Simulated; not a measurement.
Phonons of a relaxed structure of Ge by density-functional perturbation theory (low response-accuracy setting, no LO–TO term) at Γ and zone-boundary points with q components 0 or ½ of the primitive reciprocal vectors. Level of theory: r2SCAN (plane waves to 500 eV, PAW, scalar-relativistic). Γ-centred k-mesh 16×16×16, Fermi–Dirac smearing 0.05 eV. The values are rounded to 5 cm⁻¹; in metals and narrow-gap cells they move by 10 % and more with mesh and smearing.

```
CELL_PARAMETERS angstrom
     -2.56492     2.56492     1.41821
      2.56492    -2.56492     1.41821
      2.56492     2.56492    -1.41821
ATOMIC_POSITIONS crystal
  Ge 0.75000 0.25000 0.50000
  Ge 0.00000 0.00000 0.00000
```

Space group I4₁/amd (No. 141), AFLOW prototype A_tI4_141_a (A5, as in Sn).

Q: Is this structure dynamically stable at those wavevectors?

A: No instability shows at these points (nothing beyond 15i cm⁻¹, the threshold used here). Other wavevectors were not sampled, so this does not prove stability.

Q: Give the phonon wavenumbers.

A: 
```tsv
q	wavenumbers (cm⁻¹; i marks imaginary)
Γ	0 (×3), 80, 165 (×2)
N (½, 0, 0)	35, 75, 80, 140, 155, 175
X (½, ½, 0)	60 (×2), 145 (×2), 155 (×2)
M (½, ½, ½)	70 (×2), 75 (×2), 175 (×2)
```

No spin polarisation in the result.

The relaxed structure has the type that Ge is known to take under pressure; here it was relaxed at zero pressure, from a generated start.
